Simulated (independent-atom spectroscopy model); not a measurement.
Calculated thin-foil intensities (RBEB ionisation, xraylib yields and rates) for an ideal detector. Only a fixed set of main lines is modelled (Kα, Kβ; from Sc Lℓ, Lη, Lα, Lβ1-4,6,15, Lγ1-3; from Gd Mα and Mβ, which are rough), and Siegbahn partners within 80 eV are merged at their weighted mean. Lines under 0.5 % are left out. Conditions: 200 keV beam, spectrum up to 10 keV.

**Question.** Which composition gives this spectrum?

```
energy (keV)  relative intensity
       0.556                 4.1
       0.568                 1.2
       0.637                30.9
       0.648                 9.6
       0.720                 1.9
       1.482                 4.1
       1.542                 1.5
       1.694               100.0
       1.752                42.9
       1.775                0.55
       1.823                 5.9
       2.051                0.66
       2.307                88.7
       2.464                 5.5
       5.895                49.0
       6.490                 6.6
```

In this model the signal per atom, relative to the largest, is 0.980 for the peak at 5.895, 1.00 for the peak at 1.694, 0.887 for the peak at 2.307.

A. Rb₂Mn₃S
B. Rb₂Mn₃S₃
C. Rb₂Mn₃S₄
D. Rb₂MnS₂

**Answer.** D. Assignments: 0.556 Mn Lℓ, 0.568 Mn Lη, 0.637 Mn Lα1,2, 0.648 Mn Lβ1, 0.720 Mn Lβ3,4, 1.482 Rb Lℓ, 1.542 Rb Lη, 1.694 Rb Lα1,2, 1.752 Rb Lβ1, 1.775 Rb Lβ6, 1.823 Rb Lβ3,4, 2.051 Rb Lγ2,3, 2.307 S Kα1,2, 2.464 S Kβ1,3, 5.895 Mn Kα1,2, 6.490 Mn Kβ1,3. Intensity over signal per atom gives Mn 49.0/0.980 ≈ 50, Rb 100.0/1.00 ≈ 100, S 88.7/0.887 ≈ 100, in the ratio 1 : 2 : 2.
